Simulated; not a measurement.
Task: A free-standing BaS layer of two nearly flat atomic planes, stacked as in rock salt (001) with Ba over S (square, P4/nmm in the vacuum cell, 4 atoms), is relaxed with PBE (plane waves, PAW). What in-plane lattice and thickness result?

Result: a = 4.462 Å; 3.12 Å between the outermost nuclei.

Band gap: 2.34 eV (direct). Conduction-band minimum: at Γ. Ionisation potential (Kohn–Sham): 4.10 eV. Electron affinity (Kohn–Sham): 1.76 eV. Electron effective mass, in the valley at Γ: 0.34 mₑ. Hole effective mass without spin–orbit coupling, in the valley at Γ, along the cell axes: band 1: 0.57 mₑ; band 2: 0.33 mₑ. These two bands are degenerate at Γ and strongly warped: along the cell diagonal band 1 is much heavier and band 2 lighter. Electron effective mass with spin–orbit coupling, in the valley at Γ: 0.34 mₑ. Hole effective mass with spin–orbit coupling, in the valley at Γ: 0.40 mₑ. Gap with spin–orbit coupling: 2.29 eV.

The layer was typed in or built on a layer type; whether it exists free-standing was not checked. The cell was relaxed with PBE under the symmetry of its start; whether a distortion lowers the energy is not shown. Scalar-relativistic: spin–orbit coupling is off unless named, which matters more the heavier the elements.

Potentials: the later of the program's two PAW sets.
